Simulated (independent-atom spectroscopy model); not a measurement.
Angle-resolved photoemission from 0.96 nm Ta on SiC

Calculated: angle-resolved photoelectron peak ratio of a uniform film on a substrate, with effective attenuation lengths from TPP-2M inelastic mean free paths (nominal band gaps) corrected for elastic scattering by the single-scattering albedo, Dirac-Hartree-Slater cross sections, magic-angle geometry in the dipole approximation. Angles are from the surface normal. Film Ta (16.58 g/cm³) on SiC (3.21 g/cm³), photon energy 1253.6 eV, peaks Ta 4d5/2 (film) and C 1s (substrate).

Attenuation lengths: 1.26 nm for the film peak in the film, 1.20 nm for the substrate peak in the film and 1.93 nm in the substrate.

The ratio is R = R∞·[1 − exp(−d/(L_f cos θ))]/exp(−d/(L_s cos θ)), with L_f and L_s the first two lengths and R∞ = 5.805 the ratio of the bulk signals, which holds the third.

| emission angle (°) | film/substrate ratio |
| --- | --- |
| 0 | 6.88 |
| 10 | 7.04 |
| 20 | 7.55 |
| 30 | 8.54 |
| 40 | 10.4 |
| 45 | 11.8 |
| 50 | 14.0 |
| 55 | 17.2 |
